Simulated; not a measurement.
Relaxed Cs₂SnI₆ (K2PtCl6 type, space group Fm-3m):

```
Cs2SnI6
1.0
    0.00000     6.01654     6.01654
    6.01654     0.00000     6.01654
    6.01654     6.01654     0.00000
Cs Sn I
2 1 6
Direct
  0.25000   0.25000   0.25000
  0.75000   0.75000   0.75000
  0.00000   0.00000   0.00000
  0.75807   0.24193   0.24193
  0.24193   0.75807   0.75807
  0.24193   0.75807   0.24193
  0.75807   0.24193   0.75807
  0.24193   0.24193   0.75807
  0.75807   0.75807   0.24193
```

The atoms are displaced by Q × the pattern below (from a DFPT mode at Γ, largest move 1; Q in Å), at fixed cell. It is one choice among 3 degenerate patterns.

```tsv
atom	x	y	z
Cs1	0.000	0.000	0.080
Cs2	0.000	0.000	0.080
Sn3	0.000	0.000	0.838
I4	0.000	0.000	-0.738
I5	0.000	0.000	-0.738
I6	0.000	0.000	-0.738
I7	0.000	0.000	-0.738
I8	0.000	0.000	1.000
I9	0.000	0.000	1.000
```

These are PBE (plane waves to 420 eV, PAW, scalar-relativistic) values and carry that method's errors. k mesh 5×5×5 (Γ-centred), Fermi-Dirac smearing 0.05 eV. The energy includes the smearing's −TS. As the smearing reaches across the gap at some points, energies and forces of such displacements shift with the k mesh and the smearing. Cs2SnI6 was relaxed with its symmetry unable to fall. Spin-orbit coupling is left out, though I is heavy. The relaxed volume of Cs2SnI6 is well above the measured one; the method has no dispersion term. The zero of ΔE is the undisplaced structure.

Task: Estimate the ΔE (meV/cell) and −dE/dQ from forces (eV/Å) for Q (Å) = -0.280, -0.187, -0.047, 0.047, 0.093, 0.187, 0.233, 0.280.

Result: 
```json
[
 {"Q (Å)": "-0.280", "ΔE (meV/cell)": "486", "−dE/dQ from forces (eV/Å)": "3.448"},
 {"Q (Å)": "-0.187", "ΔE (meV/cell)": "216", "−dE/dQ from forces (eV/Å)": "2.315"},
 {"Q (Å)": "-0.047", "ΔE (meV/cell)": "14", "−dE/dQ from forces (eV/Å)": "0.579"},
 {"Q (Å)": "0.047", "ΔE (meV/cell)": "14", "−dE/dQ from forces (eV/Å)": "-0.579"},
 {"Q (Å)": "0.093", "ΔE (meV/cell)": "54", "−dE/dQ from forces (eV/Å)": "-1.158"},
 {"Q (Å)": "0.187", "ΔE (meV/cell)": "216", "−dE/dQ from forces (eV/Å)": "-2.315"},
 {"Q (Å)": "0.233", "ΔE (meV/cell)": "338", "−dE/dQ from forces (eV/Å)": "-2.891"},
 {"Q (Å)": "0.280", "ΔE (meV/cell)": "486", "−dE/dQ from forces (eV/Å)": "-3.448"}
]
```

(For displaced atoms, the force is minus the slope of the energy, and its curvature is a force constant, which sets phonon frequencies.)
